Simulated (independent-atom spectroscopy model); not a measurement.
k-ratios are calculated against notional pure-element standards by Monte Carlo with 8000 tracks; absorption is included, secondary fluorescence is not, and H to Be give no line.

Question: At 10 keV and take-off angle 52.5° a compound of density 9.698 g/cm³ gives the k-ratios La Lα 0.301, Sb Lα 0.270, Au Mα 0.389. It holds only these elements. What is its simplest formula?

Answer: The composition follows by iterating the matrix correction: LaSbAu, with mass fractions La 30.3 %, Sb 26.6 %, Au 43.1 %. The matrix corrections, mass fraction over k-ratio, are La 1.01, Sb 0.98, Au 1.11; the escaping fractions of the generated X-rays are La 0.94, Sb 0.92, Au 0.85.

Run: 0.42 s of CPU time on 1 thread of Intel(R) Xeon(R) Processor @ 2.60GHz (shared host), peak memory 0.87 GiB. The time includes the standards where they had not yet been cached.
